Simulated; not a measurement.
Relaxed HgSe (zinc blende):

```
HgSe
1.0
    0.00000     3.09174     3.09174
    3.09174     0.00000     3.09174
    3.09174     3.09174     0.00000
Se Hg
1 1
Direct
  0.25000   0.25000   0.25000
  0.00000   0.00000   0.00000
```

Calculation: r2SCAN (plane waves to 500 eV, PAW, scalar-relativistic). k mesh 8×8×8 (Γ-centred), Fermi-Dirac smearing 0.05 eV. With partly filled bands, energies and forces of such displacements shift with the k mesh and the smearing. At this level the bands of HgSe touch or barely overlap. HgSe was relaxed with its symmetry unable to fall. Spin-orbit coupling is left out, though Hg is heavy.

One atom of the cell was then moved (with its periodic images), all else fixed, and the forces (eV/Å) came out as:

| atom | Fx | Fy | Fz |
|---|---|---|---|
| Se1 | 0.000 | 0.000 | -0.574 |
| Hg2 | 0.000 | 0.000 | 0.574 |

With two atoms only their relative shift counts; take Se1 as fixed.

Which atom was moved, and by which vector (Å)?

Hg2, by (0.00, 0.00, -0.22), 0.22 Å in all.

(For displaced atoms, the force is minus the slope of the energy, and its curvature is a force constant, which sets phonon frequencies.)
